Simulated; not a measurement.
Mn$_{3}$SiN:
```
CELL_PARAMETERS angstrom
      3.67771     0.00000     0.00000
      0.00000     3.67771     0.00000
      0.00000     0.00000     3.67771
ATOMIC_POSITIONS crystal
  Si 0.00000 0.00000 0.00000
  N  0.50000 0.50000 0.50000
  Mn 0.50000 0.50000 0.00000
  Mn 0.50000 0.00000 0.50000
  Mn 0.00000 0.50000 0.50000
```
The run is spin-polarised; directions of the spins, atom by atom: 0 0 ↑ ↑ ↑.

Relaxed with PBEsol. Special points in fractions of this cell's reciprocal vectors: Γ (0.000, 0.000, 0.000); X (0.000, 0.500, 0.000); M (0.500, 0.500, 0.000); R (0.500, 0.500, 0.500).

List the band energies nearest the Fermi level at these points for plane-wave PAW PBEsol.

In eV from the Fermi level; about four levels below and three above (degenerate sets whole), none deeper than 8.9 eV; points with the same levels are listed once.

```
k                                  below                     above
---  -----------------------------------  ------------------------
Γ ↑        -1.10 -1.10 -1.10 -0.58 -0.58            0.40 0.40 0.40
X ↑              -1.00 -1.00 -0.68 -0.09            0.50 0.50 0.84
M ↑              -0.77 -0.53 -0.51 -0.44            1.17 1.17 1.26
R ↑        -1.84 -1.84 -1.84 -0.62 -0.62            0.71 0.71 0.71
Γ ↓        -0.16 -0.16 -0.16 -0.08 -0.08            0.35 0.35 0.35
X ↓              -0.75 -0.33 -0.33 -0.19            0.40 0.91 0.91
M ↓        -1.41 -1.41 -0.87 -0.30 -0.01            0.40 0.67 1.60
R ↓  -2.06 -2.06 -2.06 -1.38 -1.38 -1.38  0.45 0.45 1.25 1.25 1.25
```

Space group Pm-3m (anti-perovskite). The start of the workflow was typed in or built on a structure type; neither database checked (COD, Materials Project) lists it. Whether it is the stable phase at ambient conditions was not checked. Symmetry was held in the PBEsol relaxation; whether a distortion lowers the energy is not shown. Spin order of the final state: ferromagnetic, chosen from 4 collinear starts compared on coarse meshes (ties went to the first, and starts can fall back to one state), not a proven ground state. The volume moved by -19 % from the start of the relaxation. No Hubbard U is applied.

Potentials: the earlier of the program's two PAW sets. The files were generated under PBE; for other functionals the program regenerates the frozen cores, and for LDA and PBEsol the local potential too.
